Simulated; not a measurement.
## Polymorphs of MgZrC

The calculation used DFT PBE, scalar-relativistic, plane waves, PAW. Settings: cutoff 420 eV, Γ-centred meshes spaced at most about 0.3 Å⁻¹, and about 0.25 Å⁻¹ or finer for metals (2π included), Gaussian smearing. No spin polarisation.

Energies over the elements count from the elements' standard structures at the same level, with no fitted energy shifts.

All energies are static (0 K, no zero-point motion). Only the structures computed here compete, so a lower one can exist. Kohn–Sham gaps at this level usually fall short of measured ones. The reference form of C is held partly by dispersion forces, which this level lacks.

Invented guesses were relaxed alike, and ends that match in structure were merged. ΔE counts from the first row. Coordination counts C atoms around Mg and Zr (those within 1.25 times the shortest such distance or 1.15 times the sum of covalent radii; the shortest distance is added where it is long for a bond). The ends were matched against large subsets of the Crystallography Open Database and the Materials Project, so a missing match doesn't prove that a structure is unreported.

| # | reached from | type and space group | atoms | Å³/atom | coordination | ΔE (meV/atom) | gap on mesh (eV) | in databases |
| --- | --- | --- | --- | --- | --- | --- | --- | --- |
| 1 | TmCoC type (Pmmm), changed on relaxing | P4/mmm (No. 123) | 3 | 16.1 | Mg 2, Zr 4 | 0 | 0.00 | no match |
| 2 | HfSeS type (P3m1) | P3m1 (No. 156) | 3 | 17.3 | Mg 3, Zr 3 | 138 | 0.14 | no match |
| 3 | a relaxed cell, shaken at random and relaxed again | Pmn2_1 (No. 31) | 6 | 16.4 | Mg 3, Zr 3 | 191 | 0.00 | no match |
| 4 | SrAlGe type (P-6m2) | P-6m2 (No. 187) | 3 | 18.7 | Mg 6 from 3.2 Å, Zr 3 | 538 | 0.00 | no match |
| 5 | LuCoC type (P4/mmm) | P4/mmm (No. 123) | 3 | 16.3 | Mg 4, Zr 2 | 586 | 0.00 | no match |
| 6 | ErAlGa type (P-6m2) | P-6m2 (No. 187) | 3 | 14.0 | Mg 3, Zr 6 | 633 | 0.00 | no match |
| 7 | random cell | P4/mmm (No. 123) | 3 | 21.4 | Mg 8 from 3.9 Å, Zr 4 | 667 | 0.00 | no match |
| 8 | random cell | P6_3/mmc (No. 194) | 6 | 19.1 | Mg 3, Zr 6 from 3.4 Å | 2017 | 0.00 | no match |
| 9 | TbHSe type (P-6m2) | P-6m2 (No. 187) | 3 | 16.3 | Mg 6 from 3.0 Å, Zr 6 | 2166 | 0.00 | no match |

The lowest: Space group P4/mmm (No. 123), tetragonal, a = 3.273 Å, c = 4.506 Å. Mg is surrounded by 2 C at 2.25 Å and 8 Zr at 3.23 Å; around Zr lie 4 C at 2.31 Å, 8 Mg at 3.23 Å and 4 Zr at 3.27 Å; C has 2 Mg at 2.25 Å and 4 Zr at 2.31 Å. Its energy over the elements is −0.32 eV/atom. A negative formation energy is needed for stability but isn't enough: competing phases decide. An observed structure of this formula, if there is one, may be missing.

```xyz
3
Lattice="3.2730 0.0000 0.0000 0.0000 3.2730 0.0000 0.0000 0.0000 4.5063" Properties=species:S:1:pos:R:3 pbc="T T T"
Mg    1.6365    1.6365    2.2531
Zr    0.0000    0.0000    0.0000
C     1.6365    1.6365    0.0000
```

The second: Space group P3m1 (No. 156), trigonal, a = 3.383 Å, c = 5.229 Å. Mg is surrounded by 3 C at 2.40 Å, 3 Zr at 3.09 Å, 6 Mg at 3.38 Å and 3 Zr at 3.44 Å; Zr is surrounded by 3 C at 2.19 Å, 3 Mg at 3.09 Å, 6 Zr at 3.38 Å and 3 Mg at 3.44 Å; C is surrounded by 3 Zr at 2.19 Å and 3 Mg at 2.40 Å. Counting C atoms around Mg and Zr, the first has Mg 2, Zr 4 and the second has Mg 3, Zr 3. Shaken at random and relaxed again, row 2 came back. Shaken at random and relaxed again, row 9 falls into row 3, 1.98 eV/atom lower, so it is a saddle point or a shallow minimum. Cells without such a test can be saddle points. Some structure types and database cells were kept out of the candidates from the start, so a known form may be missing.
